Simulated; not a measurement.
ScAg:
```xyz
2
Lattice="3.4369 0.0000 0.0000 0.0000 3.4369 0.0000 0.0000 0.0000 3.4369" Properties=species:S:1:pos:R:3 pbc="T T T"
Sc     1.7184     1.7184     1.7184
Ag     0.0000     0.0000     0.0000
```

Relaxed with PBE. Special points in fractions of this cell's reciprocal vectors: Γ (0.000, 0.000, 0.000); X (0.000, 0.500, 0.000); M (0.500, 0.500, 0.000); R (0.500, 0.500, 0.500).

### Question
List the band energies nearest the Fermi level at these points for plane-wave PAW PBE.

### Answer
In eV from the Fermi level; about four levels below and three above (degenerate sets whole), none deeper than 8.9 eV; points with the same levels are listed once.

```csv
k,below,above
Γ,-5.61 -5.61 -4.65 -4.65 -4.65,0.51 0.51 2.57 2.57 2.57
X,-4.86 -4.86 -4.53 -3.17 -2.45,0.08 1.07 1.07
M,-5.04 -5.04 -4.14 -1.78,0.00 0.00 0.84
R,-4.12 -4.12 -1.20 -1.20 -1.20,3.09 3.09 3.58
```

Space group Pm-3m (CsCl type). A made-up cell: these elements were put on the sites of a structure type; the Crystallography Open Database files this formula in space group No. 221, but the cells were not matched. Whether it is the stable phase at ambient conditions was not checked. Symmetry was held in the PBE relaxation; whether a distortion lowers the energy is not shown. No spin polarisation was allowed. Spin–orbit coupling is left out wherever it is not named.

Potentials: the earlier of the program's two PAW sets.
